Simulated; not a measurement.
Which starts lead to the lowest Dy5C cell?

Computed with DFT PBE, scalar-relativistic, plane waves, PAW, and for the lanthanide a 4f-in-core norm-conserving potential. The screen uses 630 eV, coarse Γ-centred meshes (up to 0.6 Å⁻¹ on the start cell), Gaussian smearing of 0.2 eV, tolerances of 0.08 eV/Å and 0.8 GPa and 16 steps at most, with the symmetry of each start kept. No spin polarisation. Energies are free energies per atom, good to about 0.1 eV/atom between metallic cells, end volumes are rough, and groups of ends are read at 0.1 Å.

The candidates are structure types from databases with the species swapped and random cells on Wyckoff sites, with guessed sizes.

| # | made from | sites | V start (Å³/atom) |
| --- | --- | --- | --- |
| 1 | BaSn5 cell (P6/mmm) | Dy 4h, 1a; C 1b | 24.5 |
| 2 | random sites (P6/mmm) | Dy 1b, 4h; C 1a | 24.2 |
| 3 | random sites (P-43m) | Dy 4e, 1a; C 1b | 23.6 |
| 4 | random sites (P6/mmm) | Dy 2e, 3f; C 1b | 25.8 |
| 5 | random sites (P31m) | Dy 3c, 2b; C 1a | 27.7 |
| 6 | random sites (Pmmm) | Dy 2q, 2n, 1d; C 1e | 23.8 |
| 7 | Be5Au cell (F-43m) | Dy 16e, 4d; C 4a | 23.7 |
| 8 | Er5Mg cell (R32) | Dy 9e, 6c; C 3a | 29.6 |
| 9 | random sites (Immm) | Dy 8k, 2a; C 2b | 25.4 |
| 10 | random sites (Immm) | Dy 4e, 4g, 2c; C 2a | 23.9 |
| 11 | random sites (P4/mmm) | Dy 4j, 1b; C 1a | 23.3 |
| 12 | random sites (F-43m) | Dy 16e, 4a; C 4d | 23.3 |
| 13 | ErCu5 cell (F-43m) | Dy 16e, 4c; C 4a | 22.9 |
| 14 | random sites (P4) | Dy 4d, 1b; C 1b | 25.1 |
| 15 | BaBi5 cell (P2/m) | Dy 2n, 2m, 1e; C 1a | 26.0 |
| 16 | MgZn5 cell (P-62m) | Dy 3g, 2c; C 1a | 23.6 |
| 17 | random sites (Immm) | Dy 8m, 2a; C 2d | 27.3 |
| 18 | SmNi5 cell (P6/mmm) | Dy 2c, 3g; C 1a | 24.5 |
| 19 | random sites (P6mm) | Dy 2b, 3c; C 1a | 23.9 |
| 20 | random sites (P-3m1) | Dy 3e, 2d; C 1a | 28.5 |
| 21 | random sites (P-62m) | Dy 3f, 2e; C 1a | 27.2 |
| 22 | random sites (R-3m) | Dy 9d, 6c; C 3a | 26.3 |

**Question.** Which candidates end lowest after the short relaxation, and how do the others rank?

**Answer.** The lowest end has space group Immm (No. 71) and 28.4 Å³/atom; only candidate 10 reaches it. The lowest start before relaxing, candidate 8, ends 0.31 eV/atom higher, so unrelaxed energies would have misled.

| # | E start (eV/atom) | E end (eV/atom) | end group | V end (Å³/atom) | finished | same end as |
| --- | --- | --- | --- | --- | --- | --- |
| 10 | 3.24 | 0.00 | Immm | 28.4 | yes | - |
| 15 | 0.95 | 0.15 | Cmmm | 26.3 | yes | - |
| 22 | 1.20 | 0.30 | R-3m | 25.1 | yes | - |
| 17 | 3.66 | 0.31 | Immm | 31.2 | yes | - |
| 8 | 0.82 | 0.31 | R-3m | 25.5 | yes | 22 |
| 16 | 1.04 | 0.39 | P-62m | 29.5 | stopped early | - |
| 14 | 4.99 | 0.50 | P4/m | 34.0 | yes | - |
| 11 | 2.53 | 0.66 | P4/mmm | 35.9 | yes | - |
| 5 | 2.32 | 0.73 | P31m | 24.7 | stopped early | - |
| 3 | 1.32 | 0.74 | P-43m | 33.9 | yes | - |
| 9 | 1.21 | 0.78 | I4/mmm | 26.9 | yes | - |
| 21 | 2.38 | 0.90 | P-62m | 43.9 | yes | - |
| 2 | 1.74 | 0.92 | P6/mmm | 25.2 | yes | - |
| 1 | 1.49 | 0.93 | P6/mmm | 25.2 | yes | 2 |
| 20 | 1.45 | 1.18 | P6/mmm | 31.4 | yes | - |
| 19 | 2.82 | 1.18 | P6/mmm | 31.7 | yes | 20 |
| 4 | 4.39 | 1.26 | P6/mmm | 46.9 | yes | - |
| 12 | 1.45 | 1.28 | F-43m | 29.0 | yes | - |
| 7 | 1.42 | 1.28 | F-43m | 28.7 | yes | 12 |
| 13 | 1.47 | 1.28 | F-43m | 28.5 | yes | 12 |
| 18 | 1.91 | 1.53 | P6/mmm | 31.6 | yes | - |
| 6 | 3.28 | 1.94 | Pmmm | 39.4 | yes | - |

Energies count from the lowest end; groups are read at 0.1 Å. Cells stopped early, at the step cap or the time limit, are upper bounds. Ends are matched loosely, so a merged end can be a slightly distorted copy, and ends listed apart can be strained forms of one structure.

The runs shown took about 22 CPU minutes on Intel(R) Xeon(R) 6975P-C (Granite Rapids), a shared host. Some candidate types were left out of the draw beforehand, so a known form may be missing.

The lanthanide is trivalent by construction, without f bands, f moments or other valences.
